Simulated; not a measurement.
Se:
```
Se
1.0
    0.00000     3.11060     3.11060
    3.11060     0.00000     3.11060
    3.11060     3.11060     0.00000
Se
2
Direct
  0.00000   0.00000   0.00000
  0.25000   0.25000   0.25000
```

Relaxed with PBEsol. Special points in fractions of this cell's reciprocal vectors: Γ (0.000, 0.000, 0.000); X (0.500, 0.000, 0.500); U (0.625, 0.250, 0.625); K (0.375, 0.375, 0.750); L (0.500, 0.500, 0.500); W (0.500, 0.250, 0.750).

Problem. List the band energies nearest the Fermi level at these points for DFT-PBEsol with spin–orbit coupling with PAW potentials.

Solution. In eV from the Fermi level; about four levels below and three above (degenerate sets whole), none deeper than 8.9 eV; points with the same levels are listed once.

```tsv
k	below	above
Γ	-0.71 -0.71 -0.71 -0.71	4.17 4.17 7.58 7.58 7.58 7.58
X	-2.05 -2.05 -2.05 -2.05	2.31 2.31 2.31 2.31
U	-2.22 -2.22 -0.67 -0.67	1.66 1.66 1.74 1.74
L	-4.28 -4.28 -4.20 -4.20	0.14 0.14 0.41 0.41
W	-1.31 -1.31 -1.04 -1.04	1.44 1.44 1.54 1.54
```

Space group Fd-3m (diamond). The start of the workflow was typed in or built on a structure type; neither database checked (COD, Materials Project) lists it. It is not the phase usual at ambient conditions (space group No. 152). Symmetry was held in the PBEsol relaxation. At this level the phase is dynamically unstable (imaginary phonons). The volume moved by 22 % from the start of the relaxation.

Potentials: the earlier of the program's two PAW sets. The files were generated under PBE; for other functionals the program regenerates the frozen cores, and for LDA and PBEsol the local potential too.
